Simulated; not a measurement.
AlC₆ in space group P6/mmm (No. 191; C on 6j, Al on 1b) under volume change, plane-wave PAW LDA, shape and atoms relaxed at each volume.

```json
[
 {"V (Å³/atom)": "10.709", "E − E(relaxed) (meV/atom)": "15.4", "P (GPa)": "5.29"},
 {"V (Å³/atom)": "11.062", "E − E(relaxed) (meV/atom)": "[?]", "P (GPa)": "[?]"},
 {"V (Å³/atom)": "11.416", "E − E(relaxed) (meV/atom)": "1.5", "P (GPa)": "1.45"},
 {"V (Å³/atom)": "11.769", "E − E(relaxed) (meV/atom)": "0.0", "P (GPa)": "0.01"},
 {"V (Å³/atom)": "12.122", "E − E(relaxed) (meV/atom)": "[?]", "P (GPa)": "[?]"},
 {"V (Å³/atom)": "12.475", "E − E(relaxed) (meV/atom)": "2.6", "P (GPa)": "-1.20"},
 {"V (Å³/atom)": "12.828", "E − E(relaxed) (meV/atom)": "5.6", "P (GPa)": "-1.56"}
]
```

### Question
What belongs in the gaps?

### Answer

- 12.122, E − E(relaxed) (meV/atom): 0.6
- 12.122, P (GPa): -0.54
- 11.062, E − E(relaxed) (meV/atom): 6.3
- 11.062, P (GPa): 3.03

### Question
What does a third-order Birch–Murnaghan fit give for V₀, B₀ and B′?

### Answer
V₀ = 11.83 Å³/atom, B₀ = 31.5 GPa, B′ = 11.4.

The start of the workflow was typed in or built on a structure type; neither database checked (COD, Materials Project) lists it. Its standing as an ambient phase is unchecked. The LDA relaxation kept the symmetry of its start; whether a distortion lowers the energy is not shown. The volume moved by 19 % from the start of the relaxation. Its formation energy is positive at this level, so the cell may be metastable or incomplete. A crystal of weakly bound units computed without a dispersion correction: the cell and the soft elastic constants depend strongly on that.

Potentials: the earlier of the program's two PAW sets. The files were generated under PBE; for other functionals the program regenerates the frozen cores, and for LDA and PBEsol the local potential too.
